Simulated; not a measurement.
A plane-wave DFT run (scalar-relativistic PAW potentials unless the input names others): input and command.

```yaml
crystal:
  lattice:
    - [2.9559939743, 0.0, 0.0]
    - [-1.4779969872, 2.5599658752, 0.0]
    - [0.0, 0.0, 3.1924717465]
  atoms:
    - { symbol: Rh, position: [0.0, 0.0, 0.0] }
    - { symbol: B, position: [0.3333333333, 0.6666666667, 0.5] }
    - { symbol: B, position: [0.6666666667, 0.3333333333, 0.5] }
basis:
  ecutwfc: 420
kpoints:
  mp_grid: { grid: [18, 18, 14] }
hamiltonian:
  xc: b3-lyp
scf:
  occupations: { method: gaussian, width: 0.1 }
  max_iter: 50
output:
  forces: true
  eigenvalues: true
  stress: true
```

```bash
dft run input.yaml --threads 1 --pin off --max-ram 1331MiB --backend cpu --events-out ev --progress --plain --runs-dir out
```

Task: Will this input run?

Result: The program refuses it, because of an unknown functional (hamiltonian.xc: "pbesol" → "b3-lyp"; the functional meant is spelt b3lyp). With the sound run's settings it is accepted.

Abridged log:
```
Error: YAML parse error: error: line 15 column 7: hamiltonian.xc: unknown variant `b3-lyp`, expected one of `lda`, `lda-pw`, `pw92`, `pbe`, `pbesol`, `rpbe`, `revpbe`, `blyp`, `pbe0`, `revpbe0`, `b3lyp`, `b3lyp5`, `hse06`, `wpbeh`, `hiss`, `lc_wpbe`, `cam_b3lyp`, `hf`, `r2scan`, `r2scanh`, `r2scan0`, `r2scan50`
  --> <input>:15:7
   |
13 |   mp_grid: { grid: [18, 18, 14] }
14 | hamiltonian:
15 |   xc: b3-lyp
   |       ^ hamiltonian.xc: unknown variant `b3-lyp`, expected one of `lda`, `lda-pw`, `pw92`, `pbe`, `pbesol`, `rpbe`, `revpbe`, `blyp`, `pbe0`, `revpbe0`, `b3lyp`, `b3lyp5`, `hse06`, `wpbeh`, `hiss`, `lc_wpbe`, `cam_b3lyp`, `hf`, `r2scan`, `r2scanh`, `r2scan0`, `r2scan50`
16 | scf:
17 |   occupations: { method: gaussian, width: 0.1 }
   |
```